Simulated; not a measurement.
A run. Input:

Input:
```yaml
crystal:
  lattice:
    - [2.845007597, 0.0, 0.0]
    - [0.0, 2.845007597, 0.0]
    - [0.0, 0.0, 2.845007597]
  atoms:
    - { symbol: Fe, position: [0.5, 0.5, 0.5], spin: 0.71 }
    - { symbol: Al, position: [0.0, 0.0, 0.0], spin: -0.05 }
kpoints:
  mp_grid: { grid: [14, 14, 14] }
  band_path:
    path:
      - [[0.0, 0.0, 0.0], [0.0, 0.5, 0.0], [0.5, 0.5, 0.0], [0.0, 0.0, 0.0], [0.5, 0.5, 0.5], [0.0, 0.5, 0.0]]  # Γ-X-M-Γ-R-X
      - [[0.5, 0.5, 0.5], [0.5, 0.5, 0.0]]  # R-M
    npoints: 18
basis: { xc_grid: 2 }
hamiltonian:
  xc: pbesol
  pseudopotentials: { kind: paw }
magnetization: { spin_polarized: true }
scf:
  n_extra_bands: 8
  convergence: { dr2_threshold: 0.0000000001 }
  occupations: { method: gaussian, width: 0.1 }
checkpoint: { write: metal.run }
output:
  forces: true
  stress: true
  eigenvalues: true
  cutoff_correction: 700 eV
  dos:
    e_range: [-15.0, 12.0]
    de: 0.05
    nscf_kmesh: { grid: [22, 22, 22] }
    projected: { site_lists: { cell: [Al, Fe] } }
```

Output (shortened):

```
Pseudopotential: Fe, paw, valence charge 16
Pseudopotential: Al, paw, valence charge 3
Functional definition: PBEsol
Crystal: 2 atoms, lattice volume = 23.028 Å³
Basis set: ecut = 420 eV, 461 PW (Γ), exchange–correlation on 40×40×40 points (8 copies of the dense FFT grid, shifted against one another)
Bands: 18, of which v1, the nominal top of the filled ones, is band 10 counted from 1 (9 counted from 0)
Symmetry: 48 space group operations
Space group: Pm-3m (ITA 221), of the structure as read, at distance tolerance 2.8e-5 Å
k-points: 120 of 2744
Starting moments: Σ|m| = 0.76 μB on 2 of 2 sites
SCF iter   1: F=—  HF=-4971.852838 eV  |F-HF|=—  |Δ(HF+E_count)|=         —  Δρ=7.26e-2 (↑4.96e-2 ↓7.26e-2)  dr2=1.94e0  dr2_m=7.80e-2  M=0.844 μB ∫|m|=0.903 μB  β_m=0.30  ethr=3.10e-3  ⟨swp⟩=4.3  Hψ=18554  notcnv=0  defer=95
Mixer restart at iter 1: flushing history
preconditioner: auto → none
SCF iter   2: F=—  HF=-4972.087363 eV  |F-HF|=—  |Δ(HF+E_count)|=   2.35e-1  Δρ=2.39e-2 (↑2.39e-2 ↓2.30e-2)  dr2=2.01e-1  dr2_m=5.38e-2  M=0.838 μB ∫|m|=0.919 μB  β_m=0.34  ethr=3.10e-3  ⟨swp⟩=2.9  Hψ=9402  notcnv=0  defer=609
SCF iter   3: F=—  HF=-4973.016992 eV  |F-HF|=—  |Δ(HF+E_count)|=   9.30e-1  Δρ=1.50e-2 (↑1.50e-2 ↓8.42e-3)  dr2=9.25e-2  dr2_m=9.05e-3  M=0.778 μB ∫|m|=0.868 μB  β_m=0.58  ethr=1.06e-3  ⟨swp⟩=2.0  Hψ=5899  notcnv=0  defer=621
SCF iter   4: F=—  HF=-4973.961036 eV  |F-HF|=—  |Δ(HF+E_count)|=   9.44e-1  Δρ=9.66e-3 (↑4.62e-3 ↓9.66e-3)  dr2=4.45e-2  dr2_m=1.83e-3  M=0.694 μB ∫|m|=0.786 μB  β_m=0.79  ethr=4.87e-4  ⟨swp⟩=2.3  Hψ=7692  notcnv=0  defer=617
SCF iter   5: F=—  HF=-4974.096571 eV  |F-HF|=—  |Δ(HF+E_count)|=   1.36e-1  Δρ=3.30e-4 (↑3.30e-4 ↓1.46e-4)  dr2=1.38e-5  dr2_m=4.27e-6  M=0.661 μB ∫|m|=0.747 μB  β_m=0.82  ethr=2.34e-4  ⟨swp⟩=2.4  Hψ=7778  notcnv=0  defer=618
SCF iter   6: F=—  HF=-4974.097328 eV  |F-HF|=—  |Δ(HF+E_count)|=   7.58e-4  Δρ=4.29e-4 (↑4.29e-4 ↓1.72e-4)  dr2=3.40e-5  dr2_m=4.82e-6  M=0.659 μB ∫|m|=0.744 μB  β_m=0.91  ethr=7.27e-8  ⟨swp⟩=2.1  Hψ=7489  notcnv=0  defer=618
SCF iter   7: F=—  HF=-4974.097352 eV  |F-HF|=—  |Δ(HF+E_count)|=   2.33e-5  Δρ=3.39e-5 (↑3.39e-5 ↓3.31e-5)  dr2=1.94e-7  dr2_m=1.68e-7  M=0.659 μB ∫|m|=0.743 μB  β_m=0.92  ethr=7.27e-8  ⟨swp⟩=2.3  Hψ=6460  notcnv=0  defer=618
SCF iter   8: F=—  HF=-4974.097353 eV  |F-HF|=—  |Δ(HF+E_count)|=   1.05e-6  Δρ=9.60e-6 (↑9.60e-6 ↓3.75e-6)  dr2=1.06e-8  dr2_m=8.36e-9  M=0.659 μB ∫|m|=0.743 μB  β_m=0.96  ethr=1.02e-9  ⟨swp⟩=2.0  Hψ=5366  notcnv=0  defer=618
SCF iter  12: F=-4974.097353 eV  HF=-4974.097353 eV  |F-HF|=2.73e-12  |Δ(HF+E_count)|=  9.09e-13  Δρ=2.11e-8 (↑1.92e-8 ↓2.11e-8)  dr2=2.83e-13  dr2_m=7.03e-16  M=0.659 μB ∫|m|=0.743 μB  ethr=1.00e-12  ⟨swp⟩=6.1  Hψ=15341  notcnv=0
SCF 1 converged in 12 iterations: F = -4974.097353 eV  dr2 = 2.83e-13
NSCF: frozen V_eff on 110 k-points
NSCF: frozen V_eff on 364 k-points
SCF converged after 12 iterations
Magnetization: 0.6588 μB (9.8294 up, 9.1706 down)
Absolute magnetization: 0.7433 μB (∫|ρ↑−ρ↓|, with the PAW one-centre terms)
Spin contamination: 0.0061 ħ² per cell (⟨S²⟩ above its minimum at these occupations)
Per-site moments (μB) at R_I (Å): [(0.682473382344644, 1.0163376518467098), (-0.02254882968265119, 1.0163376518467098)]
Free energy (F): -4974.097353 eV
Harris-Foulkes:  -4974.097353 eV  (|F-HF|=2.73e-12)
Internal energy: -4974.086950 eV  (E = F + TS)
E sigma→0 (E₀):  -4974.092152 eV
Entropy (-TS):   -0.010403 eV (-5.201 meV/atom)
Estimated correction to a cutoff of 700 eV: -0.002884 eV
Fermi energy:    14.439020 eV
--- Per-component energies (eV) ---
  E_band       = -239.364293
  E_kinetic    = 383.800586
  E_local      = -2712.968556  (includes V_loc(G=0)·N_el)
  E_nonlocal   = 227.766171
  E_hartree    = 1173.901064
  E_xc         = -159.499289
  E_vxc        = -184.463650  (∫ρ·V_xc dr)
  E_paw        = -1789.676490  (= ΣΔE_a)
  E_vpaw       = -301.301604  (= ΣTr[D̂ρ^β])
  E_aug_tail   = 0.000668  (compensation charges beyond the density's cutoff)
  E_ewald      = -2097.609445
  E_core_change = 0.198341  (= ΣΔE_core)
  E_smearing   = -0.010403  (= −TS)
  E_closure    = 0.000000  (closes the sum)
  Σ components = -4974.097353   (vs F -4974.097353, Δ=0.00e0)
  [band-id]    e_kinetic+e_local+e_nonlocal+2·e_hartree+e_vxc+e_vpaw+e_augmentation_tail = -239.364257   (vs E_band -239.364293, Δ=3.67e-5)
--- Forces (eV/Å), atoms counted from 1 ---
  atom   1  Fe     0.00000000     0.00000000     0.00000000
  atom   2  Al     0.00000000     0.00000000     0.00000000
  max |Σ_I F_I| component: 0.0 eV/Å
--- Stress (GPa, compression-positive) ---
       -0.000156       0.000000       0.000000
        0.000000      -0.000156       0.000000
        0.000000       0.000000      -0.000156
  P = ⅓ Tr σ = -0.0002 GPa (-0.002 kbar)
--- Band table (eV; the first three rows and the last of 240) ---
  k-point 0 ↑: bands = ["-71.9141", "-38.1076", "-38.1076", "-38.1076", "3.8384", "11.8088", "11.8088", "14.1336", "14.1336", "14.1336", "20.9454", "20.9454", "20.9454", "23.9146", "23.9146", "30.6432", "36.3524", "36.3524"]
  k-point 1 ↑: bands = ["-71.9138", "-38.1110", "-38.1073", "-38.1073", "3.9368", "11.8023", "11.8385", "14.0729", "14.0729", "14.1400", "20.0954", "21.0876", "21.0876", "23.8842", "24.7011", "30.9465", "35.3114", "35.3114"]
  k-point 2 ↑: bands = ["-71.9131", "-38.1208", "-38.1065", "-38.1065", "4.2298", "11.7539", "11.9231", "13.9111", "13.9111", "14.1579", "18.6323", "21.4948", "21.4948", "23.7951", "25.9552", "31.8909", "33.6627", "33.6627"]
  k-point 119 ↓: bands = ["-71.1428", "-37.4262", "-37.4262", "-37.4262", "11.1090", "11.1090", "11.1090", "15.5165", "15.5165", "17.4788", "17.4788", "17.4788", "18.9482", "21.0357", "21.0357", "21.0357", "25.1465", "42.3900"]
```

Cost: roughly 29 core-seconds on shared cores.

The cell was relaxed with PBEsol under the symmetry of its start. Spin order of the final state: ferromagnetic, chosen from 4 collinear starts compared on coarse meshes (ties went to the first, and starts can fall back to one state), not a proven ground state.

Potentials: the later of the program's two PAW sets.

The program is a plane-wave DFT code.
